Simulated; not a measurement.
# Mg3CdO4 (Pmmm) at 2 levels of theory

One geometry, relaxed with PBE; plane waves with PAW potentials, scalar-relativistic. No spin polarisation. Gaps are the least over mesh and band path; pressure is positive in compression.

Space group Pmmm (No. 47). a = 3.097 Å, b = 4.430 Å, c = 6.277 Å, α = 90.00°, β = 90.00°, γ = 90.00°
| atom | site | symmetry | x | y | z |
| --- | --- | --- | --- | --- | --- |
| Mg | 2t | mm2 | 0.5000 | 0.5000 | 0.2603 |
| Mg | 1c | mmm | 0.0000 | 0.0000 | 0.5000 |
| Cd | 1a | mmm | 0.0000 | 0.0000 | 0.0000 |
| O | 1e | mmm | 0.0000 | 0.5000 | 0.0000 |
| O | 2s | mm2 | 0.5000 | 0.0000 | 0.2770 |
| O | 1g | mmm | 0.0000 | 0.5000 | 0.5000 |

```json
{"level": "PBE", "cutoff (eV)": "420", "k mesh": "10×6×6", "gap (eV)": "1.77", "pressure (GPa)": "0.0"}
```

Q: What comes out on the same cell with r2SCAN?

A:
```csv
level,cutoff (eV),k mesh,gap (eV),pressure (GPa)
r2SCAN,500,10×6×6,2.42,-5.1
```

The cell was found from a structure generator's guess, not taken from experiment.

Wall times with 8 atoms in the input, where recorded: PBE cell relaxation, 76 s on one thread of Intel Xeon Platinum 8259CL (Skylake/Cascade Lake); r2SCAN single point, 92 s on one thread of AMD EPYC 9R45 (Zen 5). This isn't a like-for-like benchmark. The hosts were shared, so the times are rough. The program was a development build.
